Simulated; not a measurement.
**Calculated with an electronic-structure code: LaOF, vacancy hop by nudged elastic band**

Launch command:

```bash
dft run input.yaml --threads 4 --pin off --max-ram 8192MiB --backend cpu --events-out ev --progress --plain --runs-dir out
```

The input file (plane waves):

```yaml
crystal:
  lattice:
    - [4.0758008, 7.05949407, 0.0]
    - [-4.0758008, 7.05949407, 0.0]
    - [0.0, -2.35316469, 6.777918]
  atoms:
    - { symbol: La, position: [0.12306336, 0.11828442, 0.72027267] }
    - { symbol: La, position: [0.37978165, 0.3746898, 0.27295381] }
    - { symbol: F, position: [0.18077479, 0.19111423, 0.11395172] }
    - { symbol: F, position: [0.30847391, 0.31593793, 0.88765298] }
    - { symbol: O, position: [0.06200698, 0.05647639, 0.36769222] }
    - { symbol: O, position: [0.43972335, 0.43690155, 0.63568873] }
    - { symbol: La, position: [0.11622517, 0.62346063, 0.72580277] }
    - { symbol: La, position: [0.37930882, 0.88115107, 0.27442667] }
    - { symbol: F, position: [0.18693274, 0.68434267, 0.10867232] }
    - { symbol: F, position: [0.31692652, 0.81308233, 0.8893931] }
    - { symbol: O, position: [0.06455235, 0.56468003, 0.36421608] }
    - { symbol: O, position: [0.43807351, 0.94070733, 0.64040592] }
    - { symbol: La, position: [0.61793077, 0.11712746, 0.72893215] }
    - { symbol: La, position: [0.87876301, 0.38065274, 0.27555766] }
    - { symbol: F, position: [0.68596232, 0.18831066, 0.11268789] }
    - { symbol: F, position: [0.81962359, 0.30928074, 0.8897164] }
    - { symbol: O, position: [0.55922235, 0.06208969, 0.36573283] }
    - { symbol: O, position: [0.94423346, 0.43570039, 0.63696183] }
    - { symbol: La, position: [0.61831568, 0.62366181, 0.73123428] }
    - { symbol: La, position: [0.87512196, 0.87641356, 0.27124693] }
    - { symbol: F, position: [0.69016047, 0.68328153, 0.11175146] }
    - { symbol: F, position: [0.81301133, 0.814751, 0.88988704] }
    - { symbol: O, position: [0.5605835, 0.55755097, 0.36389197] }
kpoints:
  mp_grid: { grid: [2, 2, 2] }
magnetization:
  spin_polarized: false
scf:
  occupations: { method: cold, width: 0.15 }
hamiltonian:
  pseudopotentials: { kind: paw }
  xc: pbe
basis:
  ecutwfc: 420
neb:
  images: 3
  relax_end_points: true
  climbing: true
  f_tol: 0.1
  max_iterations: 40
  order_check: false
  final_atoms:
    - { symbol: La, position: [0.12306336, 0.11828442, 0.72027267] }
    - { symbol: La, position: [0.37978165, 0.3746898, 0.27295381] }
    - { symbol: F, position: [0.18077479, 0.19111423, 0.11395172] }
    - { symbol: F, position: [0.30847391, 0.31593793, 0.88765298] }
    - { symbol: O, position: [-0.05855771, -0.06470249, 0.63175414] }
    - { symbol: O, position: [0.43972335, 0.43690155, 0.63568873] }
    - { symbol: La, position: [0.11622517, 0.62346063, 0.72580277] }
    - { symbol: La, position: [0.37930882, 0.88115107, 0.27442667] }
    - { symbol: F, position: [0.18693274, 0.68434267, 0.10867232] }
    - { symbol: F, position: [0.31692652, 0.81308233, 0.8893931] }
    - { symbol: O, position: [0.06455235, 0.56468003, 0.36421608] }
    - { symbol: O, position: [0.43807351, 0.94070733, 0.64040592] }
    - { symbol: La, position: [0.61793077, 0.11712746, 0.72893215] }
    - { symbol: La, position: [0.87876301, 0.38065274, 0.27555766] }
    - { symbol: F, position: [0.68596232, 0.18831066, 0.11268789] }
    - { symbol: F, position: [0.81962359, 0.30928074, 0.8897164] }
    - { symbol: O, position: [0.55922235, 0.06208969, 0.36573283] }
    - { symbol: O, position: [0.94423346, 0.43570039, 0.63696183] }
    - { symbol: La, position: [0.61831568, 0.62366181, 0.73123428] }
    - { symbol: La, position: [0.87512196, 0.87641356, 0.27124693] }
    - { symbol: F, position: [0.69016047, 0.68328153, 0.11175146] }
    - { symbol: F, position: [0.81301133, 0.814751, 0.88988704] }
    - { symbol: O, position: [0.5605835, 0.55755097, 0.36389197] }
```

Origin of the cell: a database entry, scaled a little.

The cell is 2×2×1 cells of LaOF with one O taken out; atom 5 (O) hops into the empty site, 2.94 Å away before the end points are relaxed. All atoms were shaken by about 0.02 Å first.

Output (shortened):

```
Warning: neb: disabling space-group detection — the band's intermediate images generally break the endpoint symmetry, so no spatial operation reduces the k-mesh or symmetrises the density, ex […]
Pseudopotentials: kind: paw
Pseudopotential: La, paw, valence charge 11, recommended cutoff 420 eV (normal), La.paw
Pseudopotential: F, paw, valence charge 7, recommended cutoff 420 eV (normal), F.paw
Pseudopotential: O, paw, valence charge 6, recommended cutoff 420 eV (normal), O.paw
Functional definition: PBE
  exchange = pbe_x(kappa = kappa, mu = beta*pi^2/3)
  correlation = pbe_c(beta = beta)
parallel-image band execution: 3 concurrent image workers
NEB image 0
Crystal: 23 atoms, lattice volume = 390.043 Å³
Basis set: ecut = 420 eV, 7643 PW (Γ), exchange–correlation on 120×120×96 points (8 copies of the dense FFT grid, shifted against one another)
[… 9 lines left out …]
Initial density: superposition of atomic densities (neutral atoms: chi_scale 0, normalization atom), corrected by the library's trained network
Functional: x = pbe(κ = 0.804, μ = 0.219515), c = pbe(β = 0.066725)
SCF iter   1: F=—  HF=-60485.625271 eV  Δρ=5.72e-3  dr2=3.85e-1
SCF iter   2: F=—  HF=-60485.535246 eV  S|Δr|=   2.46e-2  Δρ=3.58e-3  dr2=1.44e-1  defer=114
SCF iter   3: F=—  HF=-60485.233428 eV  S|Δr|=   3.25e-1  Δρ=4.02e-3  dr2=6.36e-2  defer=114
[… 15 lines left out …]
SCF iter  19: F=—  HF=-60485.515345 eV  S|Δr|=  2.08e-10  Δρ=1.63e-5  dr2=9.21e-7  defer=64
SCF iter  20: F=—  HF=-60485.515345 eV  S|Δr|=  3.66e-11  Δρ=5.30e-6  dr2=1.10e-7  defer=64
SCF iter  21: F=-60485.515345 eV  HF=-60485.515345 eV  S|Δr|=  5.89e-11  Δρ=1.63e-6  dr2=1.25e-8
NEB iter   1: max|band force component| = 3.982e0 eV/Å  barrier→ = 2.6211 eV  barrier← = 2.6213 eV  Δτ_max = 0.2000 Å  (99 SCF iters)
NEB iter   2: max|band force component| = 1.316e0 eV/Å  barrier→ = 2.5275 eV  barrier← = 2.5277 eV  Δτ_max = 0.1266 Å  (37 SCF iters)
NEB iter   3: max|band force component| = 3.347e-1 eV/Å  barrier→ = 1.7333 eV  barrier← = 1.7334 eV  CI = image 2  Δτ_max = 0.0594 Å  (37 SCF iters)
NEB iter   4: max|band force component| = 3.954e-1 eV/Å  barrier→ = 1.6480 eV  barrier← = 1.6482 eV  CI = image 2  Δτ_max = 0.0233 Å  (31 SCF iters)
NEB iter   5: max|band force component| = 1.787e-1 eV/Å  barrier→ = 1.6232 eV  barrier← = 1.6233 eV  CI = image 2  Δτ_max = 0.0185 Å  (30 SCF iters)
NEB iter   6: max|band force component| = 3.534e-2 eV/Å  barrier→ = 1.6159 eV  barrier← = 1.6161 eV  CI = image 2  Δτ_max = 0.0000 Å  (28 SCF iters)
--- NEB band (5 images, 6 band iterations, 262 SCF iterations, 138 more in tests of the images' electronic states and relaxations of end points) ---
  forward barrier  = 1.615933 eV
  backward barrier = 1.616069 eV
  lagrangian_above_aufbau_ev (what the smearing adds, to first order; not taken off the barriers): saddle image -0.014038 eV, end points +0.000000 and -0.000000 eV
  climbing image's point = of an order that was not read
  energies are F+E_penalty+E_count in eV, relative to image 0
  image     s (Å)  Δ vs image 0  max|band force component| (eV/Å)
      0    0.0000      0.000000                                 —
      1    0.7566      0.802374                          3.190e-2
  *   2    1.5131      1.615933                          3.534e-2
      3    2.2696      0.802352                          3.228e-2
      4    3.0264     -0.000136                                 —
```

The converged band:

| image | path over all atoms (Å) | ΔF (eV) | O x | y | z (Å) |
| --- | --- | --- | --- | --- | --- |
| 0 | 0.00 | 0.000 | 0.00 | -0.03 | 2.53 |
| 1 | 0.76 | 0.802 | 0.00 | -0.59 | 2.96 |
| 2 | 1.51 | 1.616 | 0.00 | -1.18 | 3.39 |
| 3 | 2.27 | 0.802 | 0.00 | -1.78 | 3.83 |
| 4 | 3.03 | 0.000 | 0.00 | -2.33 | 4.25 |

Highest image (2), forces in eV/Å:

```xyz
23
Lattice="4.076 7.059 0.000 -4.076 7.059 0.000 0.000 -2.353 6.778" Properties=species:S:1:pos:R:3:forces:R:3 pbc="T T T" image=2
La    0.002    0.146    5.110    0.000    0.000   -0.033
La    0.002    4.703    1.893    0.000    0.018   -0.028
F     0.002    2.273    0.818    0.000   -0.033    0.001
F     0.002    2.464    6.096    0.000   -0.005    0.011
O     0.002   -1.181    3.392    0.000    0.000    0.000
O     0.002    4.726    4.277    0.000   -0.011   -0.014
La   -1.992    3.519    4.839    0.005    0.035    0.021
La   -1.991    8.237    1.945    0.007   -0.034   -0.020
F    -2.098    5.929    0.807   -0.020   -0.007    0.014
F    -2.098    5.827    5.978   -0.020    0.008   -0.014
O    -2.001    3.494    2.474   -0.018    0.035   -0.012
O    -2.001    8.262    4.310   -0.020   -0.035    0.012
La    1.995    3.519    4.839   -0.005    0.035    0.020
La    1.994    8.238    1.945   -0.007   -0.034   -0.021
F     2.101    5.929    0.807    0.020   -0.007    0.014
F     2.101    5.827    5.978    0.020    0.007   -0.014
O     2.004    3.494    2.474    0.018    0.035   -0.012
O     2.005    8.262    4.310    0.020   -0.035    0.011
La    0.002    7.053    4.891    0.000   -0.018    0.029
La    0.002   11.610    1.675    0.000   -0.001    0.034
F     0.002    9.292    0.688    0.000    0.005   -0.011
F     0.002    9.482    5.966    0.000    0.033   -0.001
O     0.002    7.029    2.507    0.000    0.011    0.014
```

Barrier of this path: 1.62 eV forwards, 1.62 eV backwards, after 6 band iterations.

Caveats: no spin, though holes on the anions or broken bonds may carry moments; no spin-orbit coupling, though heavy elements are present; the k mesh is coarse if the cell is a metal; a small cell with a neutral vacancy and no spin, whose shape can make like sites unlike; the cell is held at a rescaled volume, and strain moves barriers; the hop was drawn among near neighbours and need not be the easiest path; few images and a loose tolerance, and neither the top nor the ends were tested for their order.

The run took 7.5 min on 4 threads of Arm Neoverse V1, with other jobs on the host, peak memory 2.2 GiB, from the program's own first density.
